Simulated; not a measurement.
GaN:
```xyz
2
Lattice="0.0000 2.0905 2.0905 2.0905 0.0000 2.0905 2.0905 2.0905 0.0000" Properties=species:S:1:pos:R:3 pbc="T T T"
Ga     0.0000     0.0000     0.0000
N      2.0905     2.0905     2.0905
```

Relaxed with LDA.

### Question
Decompose the optical modes at the zone centre into irreducible representations, and say which are infrared and Raman allowed.

### Answer
Point group m-3m: Γ_opt = T1u. Infrared: T1u. Raman: none.

### Question
Assign frequencies (DFPT, DFT-LDA with PAW potentials; without the LO–TO term).

### Answer
T1u 256 cm⁻¹.

Space group Fm-3m (rock salt). This is a known high-pressure phase of the composition, computed here at zero pressure and temperature. The cell was relaxed with LDA under the symmetry of its start; phonons on a q-mesh show no instability.

Potentials: the later of the program's two PAW sets.
